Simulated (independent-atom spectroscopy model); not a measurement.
Calculated for a thin film: kinematic factor at the mean atomic weight, Rutherford cross section in the laboratory frame with L'Ecuyer screening, area = atoms × cross section. Energy loss, isotope splitting and nuclear resonances are left out, resolution is ideal, and atoms about as light as the ion give no peak. Conditions: 2.3 MeV ⁴He ions, scattering angle 120°.

Task: Every element of the compound shows at least one peak. Which elements are present, and in what ratio?

```csv
energy (keV),relative intensity
1066,9.7
1789,22.3
2005,100.0
```

In this model the signal per atom, relative to the largest, is 0.0415 for the peak at 1066, 0.334 for the peak at 1789, 1.00 for the peak at 2005.

Result: Sr₃Ti₂O₇. Assignments: 1066 O, 1789 Ti, 2005 Sr. Intensity over signal per atom gives O 9.7/0.0415 ≈ 230, Ti 22.3/0.334 ≈ 67, Sr 100.0/1.00 ≈ 100, in the ratio 7 : 2 : 3.
